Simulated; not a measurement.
**Data sheet: MgO (DFT)**

MgO:
```cif
data_MgO
_chemical_formula_sum 'Mg1 O1'
_space_group_name_H-M_alt 'P 1'
_space_group_IT_number 1
_cell_length_a 2.62341
_cell_length_b 2.62341
_cell_length_c 2.62341
_cell_angle_alpha 90.000
_cell_angle_beta 90.000
_cell_angle_gamma 90.000
loop_
_space_group_symop_operation_xyz
  'x, y, z'
loop_
_atom_site_label
_atom_site_type_symbol
_atom_site_fract_x
_atom_site_fract_y
_atom_site_fract_z
_atom_site_occupancy
Mg1 Mg 0.00000 0.00000 0.00000 1
O1 O 0.50000 0.50000 0.50000 1
```

Space group Pm-3m (No. 221), CsCl type; conventional cell a = 2.623 Å, b = 2.623 Å, c = 2.623 Å, α = 90.00°, β = 90.00°, γ = 90.00°.

Method: plane-wave PAW r²SCAN. Geometry: relaxed at this level of theory. Other levels are named where they apply.

**Cell and energy**

Volume per atom: 9.03 Å³
Density: 3.71 g/cm³
Formation energy from the elements (no fitted shifts): -2.14 eV/atom

**Electronic structure**

Band gap: 3.49 eV (indirect)
Valence-band maximum: at M
Conduction-band minimum: at Γ
Smallest direct gap on the standard path: 4.54 eV
Electron effective mass: 0.31 mₑ (isotropic)
Weight of the conduction-edge state by species (Voronoi cells): Mg 58 %, O 42 %
Hole effective mass: 0.47, 3.5, 3.5 mₑ (principal values)
Weight of the valence-edge state by species (Voronoi cells): O 97 %, Mg 3 %
HSE06 gap on the r²SCAN cell: 4.19 eV

**Mechanics**

- Bulk modulus (Birch–Murnaghan fit): 158 GPa
- Pressure derivative B′: 4.1
- Elastic constants (relaxed ions, GPa): C11 = 624, C12 = -74.8, C44 = -61.7
- Mechanical stability: unstable (C has a negative eigenvalue)

**Charges**

- Bader charges: Mg +1.73, O -1.73 e

This is a known high-pressure phase of the composition, computed here at zero pressure and temperature. The cell was relaxed with r²SCAN under the symmetry of its start. The references are the lowest solids computed at this level, not always the standard phases (solids in place of the gases).

Potentials: the later of the program's two PAW sets.
